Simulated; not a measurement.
Q: Monolayer AlFe3Te2 (Fe3GeTe2-type, P-6m2 in the vacuum cell, 6 atoms) is relaxed with plane-wave PAW PBE. What in-plane lattice and thickness result?

A: a = 4.069 Å; 5.04 Å between the outermost nuclei.

Electronic character: metallic. Work function: 4.32 eV. Magnetic order: ferromagnetic. Net moment: 0.98 μB per atom.

The layer was typed in or built on a layer type; whether it exists free-standing was not checked. The cell was relaxed with PBE under the symmetry of its start; its stability against distortions is not shown here. The final state is ferromagnetic, chosen from 2 collinear starts compared on coarse meshes (ties went to the first, and starts can fall back to one state), not a proven ground state. No Hubbard U is applied. Spin–orbit coupling is left out wherever it is not named.

Potentials: the later of the program's two PAW sets.
